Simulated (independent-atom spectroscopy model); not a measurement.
## X-ray reflectivity of SnO₂ / InSb / SiO₂ / GaAs

Simulated: specular X-ray reflectivity by Parratt recursion with Névot-Croce roughness and Henke factors; no beam divergence or background; θ is the grazing angle of incidence, not 2θ. Photon energy 10000 eV; layers from the top.

| layer | density (g/cm³) | thickness (nm) | roughness of its top (nm) |
| --- | --- | --- | --- |
| SnO₂ | 6.58 | 7.52 | 0.17 |
| InSb | 5 | 19.7 | 0.99 |
| SiO₂ | 1.93 | 50.8 | 0.48 |
| GaAs | 5.32 | substrate | 0.98 |

(θ (°), log₁₀ R): (0.060, -0.01), (0.070, -0.01), (0.080, -0.02), (0.090, -0.02), (0.100, -0.02), (0.110, -0.02), (0.120, -0.02), (0.130, -0.03), (0.140, -0.03), (0.150, -0.03), (0.160, -0.04), (0.170, -0.04), (0.180, -0.05), (0.190, -0.05), (0.200, -0.06), (0.210, -0.07), (0.220, -0.08), (0.230, -0.11), (0.240, -0.12), (0.250, -0.21), (0.260, -0.37), (0.270, -0.39), (0.280, -0.67), (0.290, -0.61), (0.300, -0.47), (0.310, -0.57), (0.320, -0.77), (0.330, -0.74), (0.340, -0.79), (0.350, -1.10), (0.360, -1.42), (0.370, -1.20), (0.380, -1.18), (0.390, -1.39), (0.400, -1.38), (0.410, -1.21), (0.420, -1.25), (0.430, -1.53), (0.440, -1.84), (0.450, -1.79)

The reflectivity stays below one half from 0.26° on. Away from its ends the grid shows 5 minima deeper than 0.02 in log₁₀ R, and log₁₀ R is -1.8 at 0.45°.
